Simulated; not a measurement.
Co:
```cif
data_Co4
_chemical_formula_sum 'Co4'
_space_group_name_H-M_alt 'P 1'
_space_group_IT_number 1
_cell_length_a 2.46521
_cell_length_b 2.46521
_cell_length_c 8.05069
_cell_angle_alpha 90.000
_cell_angle_beta 90.000
_cell_angle_gamma 120.000
loop_
_space_group_symop_operation_xyz
  'x, y, z'
loop_
_atom_site_label
_atom_site_type_symbol
_atom_site_fract_x
_atom_site_fract_y
_atom_site_fract_z
_atom_site_occupancy
Co1 Co 0.00000 0.00000 0.00000 1
Co2 Co 0.00000 0.00000 0.50000 1
Co3 Co 0.33333 0.66667 0.25000 1
Co4 Co 0.66667 0.33333 0.75000 1
```
The run started spin-polarised and ended ferromagnetic.

Relaxed with r²SCAN+D4.

Task: Which orbitals make up the states near the Fermi level at the r²SCAN+D4 level (PAW)?

Result: Within 0.5 eV of the Fermi level: Co 3d 87 %, Co 4s 8 %. Projections are on Löwdin-orthogonalised atomic valence shells; empty p or d shells of many metals are not among them.

Task: Tabulate the density of states.

Result: States/eV per cell of 4 atoms, in 0.25 eV bins, energy from the Fermi level.

| E (eV) | total | Co 3d | Co 4s | Co 3p |
|---|---|---|---|---|
| -7.85 | 0.43 | 0.02 | 0.40 | 0.01 |
| -7.60 | 0.48 | 0.03 | 0.43 | 0.01 |
| -7.35 | 0.53 | 0.04 | 0.47 | 0.01 |
| -7.10 | 0.59 | 0.06 | 0.51 | 0.01 |
| -6.85 | 0.66 | 0.09 | 0.55 | 0.01 |
| -6.60 | 0.77 | 0.15 | 0.60 | 0.01 |
| -6.35 | 0.95 | 0.26 | 0.67 | 0.01 |
| -6.10 | 1.96 | 1.10 | 0.83 | 0.01 |
| -5.85 | 2.77 | 1.87 | 0.86 | 0.01 |
| -5.60 | 3.20 | 2.35 | 0.81 | 0.01 |
| -5.35 | 3.84 | 3.06 | 0.73 | 0.01 |
| -5.10 | 4.65 | 3.94 | 0.64 | 0.01 |
| -4.85 | 4.36 | 3.70 | 0.57 | 0.01 |
| -4.60 | 4.53 | 3.89 | 0.53 | 0.01 |
| -4.35 | 4.29 | 3.72 | 0.47 | 0.01 |
| -4.10 | 5.88 | 5.27 | 0.48 | 0.01 |
| -3.85 | 6.91 | 6.33 | 0.42 | 0.01 |
| -3.60 | 6.76 | 6.27 | 0.32 | 0.01 |
| -3.35 | 9.22 | 8.67 | 0.30 | 0.01 |
| -3.10 | 8.11 | 7.63 | 0.22 | 0.01 |
| -2.85 | 6.93 | 6.47 | 0.17 | 0.01 |
| -2.60 | 7.10 | 6.59 | 0.19 | 0.01 |
| -2.35 | 7.54 | 6.91 | 0.23 | 0.01 |
| -2.10 | 6.12 | 5.70 | 0.16 | 0.01 |
| -1.85 | 7.57 | 7.23 | 0.14 | 0.01 |
| -1.60 | 9.75 | 9.37 | 0.18 | 0.01 |
| -1.35 | 6.52 | 6.17 | 0.18 | 0.00 |
| -1.10 | 3.57 | 3.22 | 0.21 | 0.00 |
| -0.85 | 5.84 | 5.41 | 0.26 | 0.00 |
| -0.60 | 4.18 | 3.74 | 0.27 | 0.00 |
| -0.35 | 3.44 | 3.02 | 0.25 | 0.00 |
| -0.10 | 2.77 | 2.38 | 0.24 | 0.00 |
| 0.15 | 2.69 | 2.31 | 0.25 | 0.00 |
| 0.40 | 3.86 | 3.46 | 0.26 | 0.00 |
| 0.65 | 4.21 | 3.79 | 0.26 | 0.00 |
| 0.90 | 4.37 | 3.93 | 0.27 | 0.00 |
| 1.15 | 6.27 | 5.81 | 0.28 | 0.00 |
| 1.40 | 6.91 | 6.45 | 0.29 | 0.00 |
| 1.65 | 2.29 | 1.81 | 0.30 | 0.00 |
| 1.90 | 1.43 | 0.89 | 0.32 | 0.00 |
| 2.15 | 1.32 | 0.72 | 0.34 | 0.00 |
| 2.40 | 1.22 | 0.59 | 0.34 | 0.00 |
| 2.65 | 1.12 | 0.48 | 0.33 | 0.00 |
| 2.90 | 1.08 | 0.41 | 0.33 | 0.00 |
| 3.15 | 1.05 | 0.36 | 0.32 | 0.00 |
| 3.40 | 1.03 | 0.33 | 0.31 | 0.00 |
| 3.65 | 0.97 | 0.28 | 0.28 | 0.00 |
| 3.90 | 0.92 | 0.24 | 0.26 | 0.00 |
| 4.15 | 0.89 | 0.22 | 0.24 | 0.00 |
| 4.40 | 0.84 | 0.19 | 0.22 | 0.00 |
| 4.65 | 0.78 | 0.16 | 0.20 | 0.00 |

Space group P6_3/mmc (dhcp (α-La type)). The first step of the workflow began from a Materials Project structure, measured or hypothetical. Its sites differ from those of the usual phase in this space group: another stacking or structure type. The cell was relaxed with r²SCAN+D4 under the symmetry of its start; its stability against distortions is not shown here. The final state is ferromagnetic, chosen from 5 collinear starts compared on coarse meshes (ties went to the first, and starts can fall back to one state), not a proven ground state. Other orbital occupations within this spin state were not tried. For itinerant 3d metals, meta-GGAs of the SCAN family and hybrids are commonly reported to give too large moments. The pairwise dispersion correction was not fitted to metals.

Potentials: the later of the program's two PAW sets.
